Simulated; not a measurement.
## LiWO3: competing structures

Computed with DFT PBE, scalar-relativistic, plane waves, PAW. All cells share a 420 eV cutoff and Γ-centred k meshes spaced at most about 0.3 Å⁻¹ (about 0.25 or finer for metals, 2π included). No spin polarisation.

Formation energies are uncorrected and refer to the elements' standard structures at the same level (O₂ as a molecule).

Temperature and zero-point effects are left out. Only the structures computed here compete, so a lower one can exist. The k mesh leaves some 4 meV/atom of noise in the energy of each metallic cell. These runs have no spin–orbit coupling, which can matter for W. In P4mm, Amm2, Pm-3m an odd number of electrons in the primitive cell allows no gap without spin; a larger cell or a magnetic state could open one. A magnetic state wasn't ruled out in cells without spin, among them R3c, P4mm, Amm2, Pm-3m, R-3 and others.

Invented guesses were relaxed alike, and ends that match in structure were merged. ΔE counts from the first row. Coordination counts O atoms around Li and W (those within 1.25 times the shortest such distance or 1.15 times the sum of covalent radii, 1.27 where that leaves under three; a plus sign parts nearer from farther groups; the shortest distance is added where it exceeds 1.18 times the sum of covalent radii). The ends were matched against large subsets of the Crystallography Open Database and the Materials Project, so a missing match doesn't prove that a structure is unreported.

```csv
#,reached from,type and space group,atoms,Å³/atom,coordination,ΔE (meV/atom),gap on mesh (eV),in databases
1,"LiFeF3 type (Cc), changed on relaxing","lithium niobate, R3c (No. 161)",10,10.7,"Li 3+3, W 6",0,0.00,no match
2,"a relaxed cell, shaken at random and relaxed again",P4mm (No. 99),5,12.0,"Li 4, W 6",14,0.00,no match
3,random cell,Amm2 (No. 38),5,11.8,"Li 1+4, W 6",43,0.00,no match
4,random cell,"cubic perovskite, Pm-3m (No. 221)",5,11.8,"Li 12 from 2.7 Å, W 6",69,0.00,-
5,NaBiO3 type (R-3),"ilmenite, R-3 (No. 148)",10,10.9,"Li 3+3, W 6",118,0.00,no match
6,NaNiF3 type (Cmcm),Cmcm (No. 63),10,10.3,"Li 6+2, W 6",125,0.00,no match
```

The lowest: Space group R3c (No. 161), trigonal, a = 5.190 Å, c = 13.723 Å. Around Li lie 3 O at 2.11 Å, 3 O at 2.40 Å and 4 W at 2.99–3.08 Å; around W lie 6 O at 1.95–1.97 Å and 4 Li at 2.99–3.08 Å; around O lie 2 W at 1.95–1.97 Å, 1 Li at 2.11 Å and 1 Li at 2.40 Å. Its energy over the elements is −2.12 eV/atom. A negative formation energy is needed for stability but isn't enough: competing phases decide. An observed structure of this formula, if there is one, may be missing.

```xyz
10
Lattice="2.5948 1.4981 4.5742 -2.5948 1.4981 4.5742 0.0000 -2.9962 4.5742" Properties=species:S:1:pos:R:3 pbc="T T T"
Li    0.0000    0.0000    3.9469
Li    0.0000    0.0000   10.8081
W     0.0000    0.0000    6.9336
W     0.0000    0.0000    0.0724
O     1.0418   -1.2246    8.0401
O     0.5396    1.5146    8.0401
O    -1.5815   -0.2899    8.0401
O     1.5530    0.2735    5.7530
O    -0.5396   -1.4817    5.7530
O    -1.0134    1.2082    5.7530
```

The second: Space group P4mm (No. 99), tetragonal, a = 3.941 Å, c = 3.857 Å. Li is surrounded by 4 O at 2.05 Å and 4 W at 2.85 Å; W is surrounded by 6 O at 1.91–1.97 Å and 4 Li at 2.85 Å; O on a site of symmetry 4mm is surrounded by 2 W at 1.91–1.95 Å; O on a site of symmetry 2mm has 2 W at 1.97 Å and 2 Li at 2.05 Å. Counting O atoms around Li and W, the first has Li 3+3, W 6 and the second has Li 4, W 6. Cells relaxed within their symmetry can be saddle points.

```
Li W O
1.0
     3.94109    0.00000    0.00000
     0.00000    3.94109    0.00000
     0.00000    0.00000    3.85742
Li W O
1 1 3
Cartesian
  0.0000 0.0000 2.5472
  1.9705 1.9705 1.9274
  1.9705 1.9705 0.0185
  1.9705 0.0000 1.9756
  0.0000 1.9705 1.9756
```

Some types were kept out of the candidates beforehand, so the set may lack a known form.
